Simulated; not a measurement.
CrCoGe: which magnetic order is lowest?

```
CELL_PARAMETERS angstrom
4.09200 0.00000 0.00000
-2.04600 3.54378 0.00000
0.00000 0.00000 5.14500
ATOMIC_POSITIONS crystal
Cr 0.00000 0.00000 0.00000
Cr 0.00000 0.00000 0.50000
Co 0.33333 0.66667 0.25000
Co 0.66667 0.33333 0.75000
Ge 0.33333 0.66667 0.75000
Ge 0.66667 0.33333 0.25000
```

All energies were calculated with an electronic-structure code (r2SCAN; 500 eV; 9×9×6 Γ-centred mesh; fermi-dirac occupations of width 0.050 eV). The atoms are fixed and numbered as listed; spin is collinear, without spin-orbit coupling.

The cycle has several fixed points for this cell. Moments (μB):

| state | Cr1 | Cr2 | Co3 | Co4 | other atoms together | size of the net moment a cell |
| --- | --- | --- | --- | --- | --- | --- |
| A | 2.70 | 2.70 | 0.61 | 0.61 | -0.21 | 6.66 |
| B | 0.00 | 0.00 | 0.00 | 0.00 | 0.00 | 0.00 |
| C | 2.90 | -2.90 | 0.00 | 0.00 | 0.00 | 0.00 |

Site moments are taken in small spheres that don't touch (radius about 0.4 of the atom's shortest bond), so those of the magnetic atoms read low, and they needn't add up to the net moment. State B was run without spin polarisation.

Question: Which state has the lowest energy at zero smearing, and how far up are the others?

Answer: State C (antiparallel, compensated) is lowest; A (parallel moments) lies 58 meV above it, B (without moments) lies 312 meV above it, all counted an atom of the cell.

Question: Which states have a gap on the mesh, and what pressure does each exert on this cell?

Answer: A: no gap, 0.8 GPa; B: no gap, -11.6 GPa; C: no gap, 0.7 GPa (positive in compression). Moments take up room: without them the pressure is lower, so that state wants a smaller cell.

Question: What does magnetism gain here?

Answer: 312 meV an atom of the cell against state B, which has none. In a metal like this the level decides whether moments form at all, so this is no ordering energy.

Of 3 runs begun from atoms with typed moments, each in a different pattern, 2 ended in state C: one start isn't enough to call a state the ground state.

The cell is that of a Crystallography Open Database entry, unchanged.

Caveats: only orders that fit this cell and collinear spins were tried, so the true order may need a larger cell or canted moments; atoms and cell are not relaxed, and each state would relax in its own way; r2SCAN overestimates the moments and magnetic energies of itinerant metals, and can make a paramagnetic metal magnetic; the k mesh is coarse, so differences of a few meV are uncertain where a state is a metal; one start a pattern, so a lower state of the same pattern may exist.
